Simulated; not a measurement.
LaN:
```yaml
crystal:
  lattice:
    - [0.00000, 2.65265, 2.65265]
    - [2.65265, 0.00000, 2.65265]
    - [2.65265, 2.65265, 0.00000]
  atoms:
    - { symbol: La, position: [0.00000, 0.00000, 0.00000] }
    - { symbol: N, position: [0.50000, 0.50000, 0.50000] }
```

Relaxed with r²SCAN. Special points in fractions of this cell's reciprocal vectors: Γ (0.000, 0.000, 0.000); X (0.500, 0.000, 0.500); U (0.625, 0.250, 0.625); K (0.375, 0.375, 0.750); L (0.500, 0.500, 0.500); W (0.500, 0.250, 0.750).

Question: List the band energies nearest the valence-band maximum at these points for plane-wave PAW r²SCAN.

Answer: In eV from the valence-band maximum; about four levels below and three above (degenerate sets whole), none deeper than 8.9 eV; points with the same levels are listed once.

```csv
k,below,above
Γ,-0.48 -0.48 -0.48,3.05 3.05 3.05
X,-0.19 -0.19 0.00,0.20 4.11 4.20
U,-1.48 -1.09 -0.30,1.91 3.93 4.02
L,-3.07 -2.15 -2.15,3.72 3.99 3.99
W,-1.92 -0.45 -0.45,2.90 2.90 4.24 4.24
```

Space group Fm-3m (rock salt). The start of the workflow was typed in or built on a structure type; the Crystallography Open Database files this formula in space group No. 225, but the cells were not matched. Its standing as an ambient phase is unchecked. The r²SCAN relaxation kept the symmetry of its start; whether a distortion lowers the energy is not shown. Spin–orbit coupling is left out wherever it is not named.

Potentials: the later of the program's two PAW sets.
